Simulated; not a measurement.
**Property card for Si**

Si:
```
Si
1.0
    2.69608     0.00000     0.00000
   -1.34804     2.33488     0.00000
    0.00000     0.00000     4.43023
Si
2
Direct
  0.33333   0.66667   0.75000
  0.66667   0.33333   0.25000
```

Space group P6_3/mmc (No. 194), hcp (Mg type); conventional cell a = 2.6961 Å, b = 2.6961 Å, c = 4.4302 Å, α = 90.00°, β = 90.00°, γ = 120.00°.

Method: the unnamed program at the PBEsol level (PAW). Structure relaxed to zero pressure with the same functional. Other levels are named where they apply.

### Cell and energy

- Volume per atom: 13.94 Å³
- Density: 3.34 g/cm³

### Electronic structure

- Electronic character: metallic (no gap)
- Density of states at the Fermi level: 0.37 states/eV per atom (mean over ±0.08 eV)

### Mechanics

* **Bulk modulus (Birch–Murnaghan fit)**: 95.7 GPa
* **Pressure derivative B′**: 4.6
* **Elastic constants (relaxed ions, GPa)**: C11 = 108, C12 = 87.0, C13 = 86.9, C33 = 127, C44 = 29.5
* **Mechanical stability**: stable (all eigenvalues of C positive)
* **Hill bulk and shear moduli**: 95.8 and 17.7 GPa
* **Young's modulus**: 50.0 GPa
* **Poisson's ratio**: 0.41
* **Debye temperature from the elastic constants**: 323 K

### Phonons

* **Highest zone-centre frequency**: 278 cm^-1
* **Zone-centre stability**: unstable, softest mode 96i cm⁻¹

The start of the workflow was typed in or built on a structure type; the Crystallography Open Database copy checked does not list it. It is not the phase usual at ambient conditions (space group No. 227). The cell was relaxed with PBEsol under the symmetry of its start. As this level gives no gap, shear constants depend on the k-mesh and smearing (Fermi–Dirac, 0.1 eV here). As this level gives no gap, phonon frequencies hold no LO–TO term and depend on the k-mesh and smearing (Fermi–Dirac, 0.1 eV here). On the denser mesh and wider smearing of the elastic run this cell carries a stress of 1.3 GPa.

Potentials: the earlier of the program's two PAW sets. The files were generated under PBE; for other functionals the program regenerates the frozen cores, and for LDA and PBEsol the local potential too.
